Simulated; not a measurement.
# Magnetovolume behaviour of CrIr3 (Pm-3m)

The reference geometry is a structure from the Materials Project; nothing is relaxed.

Functional, mesh and filling: PBE, 9×9×9 k mesh, Fermi–Dirac smearing of 0.05 eV. PAW means the program on its default frozen-core files; LAPW is all-electron LAPW. Site moments are integrated in spheres about the atoms, whose radii differ between the methods.

Input of the first run:

```yaml
crystal:
  lattice:
    - [3.8141374133, 0.0, 0.0]
    - [0.0, 3.8141374133, 0.0]
    - [0.0, 0.0, 3.8141374133]
  atoms:
    - { symbol: Cr, position: [0.0, 0.0, 0.0], spin: -3.0 }
    - { symbol: Ir, position: [0.0, 0.5, 0.5], spin: 0.8 }
    - { symbol: Ir, position: [0.5, 0.5, 0.0], spin: 0.8 }
    - { symbol: Ir, position: [0.5, 0.0, 0.5], spin: 0.8 }
magnetization:
  spin_polarized: true
kpoints:
  mp_grid: { grid: [9, 9, 9] }
scf:
  occupations: { method: fermi_dirac, width: 0.05 }
  lower_state_search: "off"
hamiltonian:
  xc: pbe
  pseudopotentials: { kind: paw }
output:
  forces: true
  stress: true
  eigenvalues: true
  populations: true
```

Command: `dft run input.yaml --threads 2 --pin off --max-ram 6144MiB --backend cpu --events-out ev --progress --plain --runs-dir out`

The input for «volume scaled by 0.7» by LAPW differs from it in these lines, output keys apart:

```diff
-    - [3.8141374133, 0.0, 0.0]
-    - [0.0, 3.8141374133, 0.0]
-    - [0.0, 0.0, 3.8141374133]
+    - [3.3865878725, 0.0, 0.0]
+    - [0.0, 3.3865878725, 0.0]
+    - [0.0, 0.0, 3.3865878725]
-  pseudopotentials: { kind: paw }
+  pseudopotentials: { kind: all_electron, lapw: { basis_error: 0.001 } }
```

The cell shown is scaled evenly to other volumes, and every spin-polarised run starts from the same moments.

Task: Over V/V₀ from 0.7 to 1.2, do the moments collapse, and if so where?

Result: The moments are gone at V/V₀ = 0.76 (169 GPa) and below, and present from 0.82 (104 GPa) upwards, where the largest is 1.04 μB at first.
```tsv
V/V₀	Å³/atom	M PAW (μB/cell)	M LAPW (μB/cell)	largest site moment, PAW (μB)	P PAW (GPa)	P LAPW (GPa)	F − F(unpolarised), PAW (meV/atom)
0.7	9.71	0.00	0.00	0.00	267.2	266.8	0
0.76	10.54	0.00	–	0.00	169.5	–	0
0.82	11.37	0.88	0.89	1.04	103.9	103.7	-7
0.88	12.21	0.96	–	1.23	56.9	–	-17
0.94	13.04	1.07	–	1.46	24.2	–	-28
1	13.87	1.16	1.16	1.69	1.3	1.3	-42
1.06	14.70	1.24	–	1.91	-14.5	–	-57
1.12	15.54	1.32	–	2.15	-25.2	–	-75
1.2	16.65	1.40	1.39	2.46	-34.1	-34.1	-104
```

Task: How fast does the largest site moment change with volume about V₀?

Result: d ln m/d ln V ≈ ln(1.912/1.463)/ln(1.06/0.94) = 2.23. 

Task: Fit a third-order Birch–Murnaghan equation to the PAW pressures of the magnetic runs between 0.85 and 1.11 V₀. What are the zero-pressure volume and bulk modulus, and what do the unpolarised runs give?

Result: V = 13.93 Å³/atom (1.004 V₀), B = 308 GPa, B′ = 5.0, with a worst miss of 0.04 GPa. The unpolarised pressures, 54.8, 21.8, -1.5, -17.7 GPa at V/V₀ = 0.88, 0.94, 1, 1.06, give 13.81 Å³/atom and 329 GPa, so the moments change the volume by +0.9 %. Cell shape and inner coordinates are held, so these aren't the relaxed crystal's values unless symmetry fixes them.

 The runs typed with the search for lower states off end where their start leads. Spin–orbit coupling is left out although heavy atoms are present. None of this fixes the real material's magnetic order: only patterns that fit the cell were computed, without spin fluctuations and on one mesh and smearing, with a functional that can overstate moments.

Timing: 22 timed runs behind this (inputs of 4 atoms) took 0.95 s to 2 min of wall time each (median 5.6 s), on 2 threads of Intel Xeon Platinum 8488C (Sapphire Rapids) or Intel Xeon Platinum 8559C (Emerald Rapids). The hosts were shared, and the program was a development build.
